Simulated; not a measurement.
NbSiB:
```xyz
6
Lattice="1.6453 -6.7266 0.0000 1.6453 6.7266 0.0000 0.0000 0.0000 3.1786" Properties=species:S:1:pos:R:3 pbc="T T T"
Si     1.6453    -2.7231     0.7946
Si     1.6453     2.7231     2.3839
B      1.6453     0.4421     2.3839
B      1.6453    -0.4421     0.7946
Nb     1.6453     5.4099     2.3839
Nb     1.6453    -5.4099     0.7946
```

Relaxed with r²SCAN. Special points in fractions of this cell's reciprocal vectors: Γ (0.000, 0.000, 0.000); Y (-0.500, 0.500, 0.000); C0 (-0.265, 0.735, 0.000); Σ0 (0.265, 0.265, 0.000); Z (0.000, 0.000, 0.500); A0 (0.265, 0.265, 0.500); E0 (-0.265, 0.735, 0.500); T (-0.500, 0.500, 0.500); S (0.000, 0.500, 0.000); R (0.000, 0.500, 0.500).

Q: List the band energies nearest the Fermi level at these points for r²SCAN (plane waves, PAW).

A: In eV from the Fermi level; about four levels below and three above (degenerate sets whole), none deeper than 8.9 eV; points with the same levels are listed once.

```csv
k,below,above
Γ,-3.07 -2.62 -2.31 -1.43,1.18 1.29 1.36
Y,-3.39 -1.85 -1.57 -1.37,0.31 0.86 1.11
C0,-2.33 -1.65 -1.50 -0.31,1.28 1.77 1.98
Z,-3.76 -3.76 -3.11 -3.11,0.21 0.21 0.35 0.35
A0,-3.79 -3.79 -2.21 -2.21,2.15 2.15 3.34 3.34
T,-3.63 -3.63 -0.53 -0.53,0.46 0.46 2.60 2.60
S,-2.25 -1.66 -1.48 -0.32,1.02 1.64 2.21
R,-3.73 -3.73 -2.18 -2.18,2.14 2.14 3.30 3.30
```

Space group Cmcm. The start of the workflow was typed in or built on a structure type; neither database checked (COD, Materials Project) lists it. Whether it is the stable phase at ambient conditions was not checked. The cell was relaxed with r²SCAN under the symmetry of its start; whether a distortion lowers the energy is not shown. No spin polarisation was allowed. Spin–orbit coupling is left out wherever it is not named.

Potentials: the earlier of the program's two PAW sets. The files were generated under PBE; for other functionals the program regenerates the frozen cores, and for LDA and PBEsol the local potential too.
